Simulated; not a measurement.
K2PdBr4:
```yaml
crystal:
  lattice:
    - [7.34303, 0.00000, 0.00000]
    - [0.00000, 7.34303, 0.00000]
    - [0.00000, 0.00000, 4.29339]
  atoms:
    - { symbol: K, position: [0.00000, 0.50000, 0.50000] }
    - { symbol: K, position: [0.50000, 0.00000, 0.50000] }
    - { symbol: Pd, position: [0.00000, 0.00000, 0.00000] }
    - { symbol: Br, position: [0.76578, 0.76578, 0.00000] }
    - { symbol: Br, position: [0.23422, 0.23422, 0.00000] }
    - { symbol: Br, position: [0.23422, 0.76578, 0.00000] }
    - { symbol: Br, position: [0.76578, 0.23422, 0.00000] }
```

Relaxed with PBEsol. Special points in fractions of this cell's reciprocal vectors: Γ (0.000, 0.000, 0.000); X (0.000, 0.500, 0.000); M (0.500, 0.500, 0.000); Z (0.000, 0.000, 0.500); R (0.000, 0.500, 0.500); A (0.500, 0.500, 0.500).

Task: List the band energies nearest the valence-band maximum at these points for the unnamed program at the PBEsol with spin–orbit coupling level (PAW).

Result: In eV from the valence-band maximum; about four levels below and three above (degenerate sets whole), none deeper than 8.9 eV; points with the same levels are listed once.

```json
[
 {"k": "Γ", "below": "-0.17 -0.17 -0.10 -0.10", "above": "2.08 2.08 3.62 3.62"},
 {"k": "X", "below": "-0.19 -0.19 -0.04 -0.04", "above": "1.71 1.71 4.77 4.77"},
 {"k": "M", "below": "-0.14 -0.14 0.00 0.00", "above": "1.09 1.09 5.50 5.50 5.50 5.50"},
 {"k": "Z", "below": "-0.36 -0.36 -0.20 -0.20", "above": "2.13 2.13 3.99 3.99"},
 {"k": "R", "below": "-0.38 -0.38 -0.18 -0.18", "above": "1.79 1.79 4.51 4.51"},
 {"k": "A", "below": "-0.31 -0.31 -0.18 -0.18", "above": "1.25 1.25 4.89 4.89"}
]
```

Space group P4/mmm. The workflow started from a Materials Project entry (that database holds measured and hypothetical structures alike); the Crystallography Open Database files this formula in space group No. 123, but the cells were not matched. Its standing as an ambient phase is unchecked. The PBEsol relaxation kept the symmetry of its start; whether a distortion lowers the energy is not shown. The run is not spin-polarised.

Potentials: the later of the program's two PAW sets.
